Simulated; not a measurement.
Si in space group Ia-3 (No. 206; Si on 16c) is relaxed with DFT-r²SCAN with PAW potentials. What lattice parameters of the conventional cell result?

a = 6.647 Å.

Give the free coordinates with the occupied sites.

In one choice of origin and axes:

| atom | site | symmetry | x | y | z |
|---|---|---|---|---|---|
| Si | 16c | .3. | 0.1007 | 0.1007 | 0.1007 |

Is it a metal or does it have a gap at this level?

No gap at this level.

The workflow started from an entry of the Crystallography Open Database (COD), which files this formula under 3 space groups. It is not the phase usual at ambient conditions (space group No. 227). The r²SCAN relaxation kept the symmetry of its start; of distortions, only those at the zone centre were tested.

Potentials: the earlier of the program's two PAW sets.
